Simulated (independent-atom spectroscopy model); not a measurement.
Model calculation of the refractive index n = 1 − δ + i β from Henke atomic scattering factors, independent atoms; the tables cover 30 eV to 30 keV.

The intended calculation: YGa₂Ni₃, density 7.641 g/cm³, photon energy 9251.7 eV.

Question: This was typed. What does the program do?

```yaml
formula: YGa2Ni3
density: 7.641   # g/cm3
photon_energy: 45000   # eV
```

Answer: It refuses the input: photon energy outside the tables. The typed 45000 eV is above 30 keV. The sound input gives δ = 1.619e-05 and β = 1.165e-06.
